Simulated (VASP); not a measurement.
System: LiNbO$_{2}$, a cell derived from the structure in space group 194 by a strain and random displacements, 8 atoms in the cell.

The calculation used PBE, plane waves, PAW potentials of the _GW family in VASP.

Cutoff 766 eV; potentials Li_sv_GW Nb_sv_GW O_h_GW; PREC = Accurate; k-mesh 5×5×1 Γ-centred; Fermi–Dirac smearing of 0.15 eV; no spin polarisation.

```yaml
crystal:
  lattice:
    - [2.91971, 0.03188, -0.03952]
    - [-1.43225, 2.51451, 0.00066]
    - [-0.14151, -0.07896, 10.36955]
  atoms:
    - { symbol: Li, position: [0.09599, 0.49202, 0.23716] }
    - { symbol: Li, position: [0.11507, 0.50344, 0.74658] }
    - { symbol: Nb, position: [0.41283, 0.13842, 0.98688] }
    - { symbol: Nb, position: [0.73496, 0.78780, 0.49426] }
    - { symbol: O, position: [0.41968, 0.14433, 0.36898] }
    - { symbol: O, position: [0.72986, 0.78916, 0.86505] }
    - { symbol: O, position: [0.40870, 0.12862, 0.61644] }
    - { symbol: O, position: [0.75466, 0.83115, 0.11426] }
```
Lattice in Å, positions in fractions of it.

Forces on the other atoms:

```
atom  Fx (eV/Å)  Fy (eV/Å)  Fz (eV/Å)
 Li1     -0.005     -0.008      0.303
 Li2     -0.139     -0.142     -0.533
 Nb4      0.231      0.687     -0.547
  O5     -0.468     -0.688     -0.916
  O6      0.062      0.323     -1.061
  O7      0.201      0.070      1.323
```

(1) What forces (eV/Å) act on Nb3 and O8, and what is the pressure?

Results:

(1) Nb3: (-0.351, 0.204, 1.186); O8: (0.470, -0.446, 0.245). The pressure is 0.45 GPa.

VASP prints the stress at a fixed plane-wave basis, so it holds the Pulay stress of this cutoff.

The k-mesh is coarse, so these values belong to this mesh and can lie far from the converged ones. At or near VASP's default cutoff a basis error can pull the printed pressure down, by about 1 GPa or less for soft potentials and by 10 GPa or more for hard ones such as O, N and F, so even its sign can be wrong.
